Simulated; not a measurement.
Rigid (110) slab of LaHg, space group Pm-3m (No. 221):

```
CELL_PARAMETERS angstrom
3.91479 0.00000 0.00000
0.00000 5.53635 0.00000
0.00000 0.00000 22.53635
ATOMIC_POSITIONS crystal
La 0.00000 0.50000 0.37717
Hg 0.50000 0.00000 0.37717
La 0.00000 0.00000 0.49589
Hg 0.50000 0.50000 0.49567
La 0.00000 0.50000 0.61452
Hg 0.50000 0.00000 0.61453
```

Theory: DFT PBE, scalar-relativistic, plane waves, PAW. Cutoff 420 eV; k points 7×5×1 on the computed 7-atom cell (Γ-centred); Gaussian smearing, width 0.10 eV; no spin polarisation. A dipole correction removes the field between periodic images along c.

An adatom of Li is held over the places (i/4, j/4) of the 1×1 surface cell, counted from the highest atom (Hg), and only its height relaxes; one adatom per 21.7 Å².

Q: Among these places, where is the adatom most and least stable, and how far apart in energy?

A: Lowest at (i, j) = (2, 0); highest at (2, 2), 0.79 eV above. All energies in eV:

| i | j=0 | j=1 | j=2 | j=3 |
| --- | --- | --- | --- | --- |
| 0 | 0.17 | 0.28 | 0.53 | 0.28 |
| 1 | 0.12 | 0.42 | 0.69 | 0.42 |
| 2 | 0.00 | 0.54 | 0.79 | 0.54 |
| 3 | 0.12 | 0.42 | 0.69 | 0.42 |

Heights over the highest slab atom in Å:

| i | j=0 | j=1 | j=2 | j=3 |
| --- | --- | --- | --- | --- |
| 0 | 2.58 | 2.52 | 2.89 | 2.52 |
| 1 | 2.41 | 2.65 | 3.16 | 2.65 |
| 2 | 2.04 | 2.82 | 3.36 | 2.82 |
| 3 | 2.41 | 2.65 | 3.16 | 2.65 |

The slab is thin and held rigid, with forces of up to 0.4 eV/Å left on its atoms, so relaxing it could reorder the places.

Without spin polarisation weakly bound places lie too high for an open-shell atom.

Spin-orbit coupling is left out, which matters for the bands of heavy elements. The CsCl structure is a prototype's; whether LaHg takes it wasn't checked.

Wall-clock times, where recorded: PBE cell relaxation (2 atoms), 51 s; PBE relaxation (10 runs, 6 to 7 atoms), 47 s to 2.6 min each. They ran on 4 threads of Intel Xeon at 2.5 GHz (Skylake/Cascade Lake). Launch command: `dft run input.yaml --threads 4 --pin off --max-ram 10240MiB --backend cpu --events-out ev --progress --plain --runs-dir out`. The times give a sense of scale, and aren't a controlled comparison. The hosts were shared, and the program was a development build.
